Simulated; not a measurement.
# Property card for two-dimensional Nb$_{2}$OSeTe

Nb2OSeTe:
```
CELL_PARAMETERS angstrom
      4.13997     0.00000     0.00000
      0.00000     4.13997     0.00000
      0.00000     0.00000    34.00000
ATOMIC_POSITIONS crystal
  O  0.00000 0.00000 0.48800
  Nb 0.50000 0.00000 0.49672
  Nb 0.00000 0.50000 0.49672
  Te 0.50000 0.50000 0.55573
  Se 0.50000 0.50000 0.44427
```
The run is spin-polarised; directions of the spins, atom by atom: 0 ↑ ↓ 0 0.
Free-standing layer in the xy plane with vacuum along z and no interaction between images.

Method: r²SCAN+D4 (plane waves, PAW). Lattice and atoms are relaxed at this level; other levels are named.

### Structure

```json
{
  "In-plane lattice": "a = 4.140 Å",
  "distance_between_the_outermost_nuclei": "3.79 Å"
}
```

### Electronic structure

```json
{
 "electronic_character": "metallic",
 "work_function": "4.50 from the upper, 5.22 eV from the lower vacuum level",
 "step_of_the_vacuum_level_across_the_layer": "0.72 eV"
}
```

### Magnetism

```json
{
  "magnetic_order": "antiferromagnetic",
  "net_moment": "0.00 μB per atom"
}
```

Space group P4mm (V2Se2O-type). The layer was typed in or built on a layer type; whether it exists free-standing was not checked. The r²SCAN+D4 relaxation kept the symmetry of its start, as lowered by the spin order; whether a distortion lowers the energy is not shown. Spin order of the final state: antiferromagnetic, chosen from 3 collinear starts compared on coarse meshes, not a proven ground state. Two of the starts were the same antiferromagnetic order with the spins reversed; the ferromagnetic start lost its moments and ended non-magnetic and higher in energy, so no ferromagnetic state was compared. Other orbital occupations within this spin state were not tried. No Hubbard U is applied. Spin–orbit coupling is left out wherever it is not named.

Potentials: the later of the program's two PAW sets.
